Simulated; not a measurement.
From formation energies to a reaction energy: Al3InN4

Computed with DFT PBE, scalar-relativistic, plane waves, PAW. Settings: cutoff 420 eV, Γ-centred meshes spaced at most about 0.3 Å⁻¹ (2π included), Gaussian smearing. No spin polarisation.

The zero of energy is the elements' standard structures at the same level (N₂ as a molecule); no fitted shifts are applied.

All energies are static (0 K, no zero-point motion).

A trial structure of Al3InN4 (reached from: Al and In ordered on rock salt sites; relaxed: space group I4/mmm (No. 139), a = 4.301 Å, c = 8.433 Å) has a formation energy of -0.611 eV/atom. At its composition the lowest mixture among the elements and 5 reference phases computed alike (others may be missing) consists of these:

```csv
phase,source,ΔE_f (eV/atom)
In (solid),element,-0.002
N2 (gas),element,0.000
AlN (P6_3mc),COD,-1.368
```

The lowest database cell of In (-0.002) lies slightly below the reference, hence the non-zero entry.

**Question.** Write the balanced decomposition and find its energy per atom, per formula unit and per mole of formula units.

**Answer.** Balancing Al, In and N gives 2 Al3InN4 → 2 In + N2 + 6 AlN. The left side holds 16 atoms, and the products take 2/16 (In), 2/16 (N2) and 12/16 (AlN) of them. The mixture therefore lies at 2/16 × (-0.002) + 2/16 × (0.000) + 12/16 × (-1.368) = -1.026 eV/atom. The reaction energy is -1.026 − (-0.611) = -0.415 eV/atom. Times 8 atoms that is -3.320 eV per Al3InN4, and times 96.485 it is -320 kJ per mole of Al3InN4. Decomposition is downhill, so the trial structure is unstable against this mixture. Entropy of the gas would favour the products further at finite temperature.
